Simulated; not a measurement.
LiAuO2:
```
LiAuO2
1.0
   -2.07254     2.07254     5.22833
    2.07254    -2.07254     5.22833
    2.07254     2.07254    -5.22833
Li Au O
2 2 4
Direct
  0.75000   0.25000   0.50000
  0.00000   0.00000   0.00000
  0.50000   0.50000   0.00000
  0.25000   0.75000   0.50000
  0.11923   0.62500   0.99423
  0.37500   0.88077   0.00577
  0.63077   0.12500   0.00577
  0.87500   0.36923   0.99423
```

Cartesian axes are those of the cell as given.

Give the high-frequency dielectric tensor and the Born effective charge tensors of the independent atoms from DFPT, plane-wave PAW LDA.


ε∞:
```
5.13  0.00  0.00
0.00  5.13  0.00
0.00  0.00  8.04
```
Z* of atom 1 (Li), rows: field, columns: displacement, in e:
```
1.27  0.11  0.00
0.11  1.27  0.00
0.00  0.00  1.00
```
Z* of atom 3 (Au), rows: field, columns: displacement, in e:
```
 1.24  -1.43   0.00
-1.43   1.24   0.00
 0.00   0.00   2.97
```
Z* of atom 5 (O), rows: field, columns: displacement, in e:
```
-1.16   0.00   0.74
 0.00  -1.35   0.00
 0.95   0.00  -1.99
```


Space group I4_122. The workflow started from a Materials Project entry (that database holds measured and hypothetical structures alike); the Crystallography Open Database copy checked does not list it. With Li and Au taken as one species the cell has the higher symmetry P4_2/mmc, so it may be an ordered model of a mixed-site phase. Whether it is the stable phase at ambient conditions was not checked. The cell was relaxed with LDA under the symmetry of its start; of distortions, only those at the zone centre were tested. Spin–orbit coupling is left out wherever it is not named.

Potentials: the later of the program's two PAW sets.
